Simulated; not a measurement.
InAg₂ (cubic Laves (MgCu2 type)), relaxed with PBEsol (plane waves, PAW): a = 7.7519 Å, b = 7.7519 Å, c = 7.7519 Å, α = 90.00°, β = 90.00°, γ = 90.00°.

```
Item                  Result
--------------------  ------
ΔH_f (eV/atom)          0.02
B₀ by P(V) fit (GPa)    83.3
```

The same phase is relaxed and computed with r²SCAN in the same code. What are the cell and these values now?

a = b = c = 7.838 Å, α = β = γ = 90.00°.

- ΔH_f (eV/atom) = 0.04
- B₀ by P(V) fit (GPa) = 73.5

Constructed cells (a structure type filled with these elements, in neither database checked): InAg2, cubic Laves (MgCu2 type). Unstable at this level: InAg2, cubic Laves (MgCu2 type) with PBEsol. All cells were relaxed under the symmetry of their starts (and spin orders); stability against distortions was not tested throughout. Named crystals with no word on spin ran without spin polarisation. Spin–orbit coupling is left out wherever it is not named.

Potentials: the earlier of the program's two PAW sets. The files were generated under PBE; for other functionals the program regenerates the frozen cores, and for LDA and PBEsol the local potential too.

The program is a plane-wave DFT code.

Formation energies count from the lowest solids of the elements computed at the same level, not from gases.
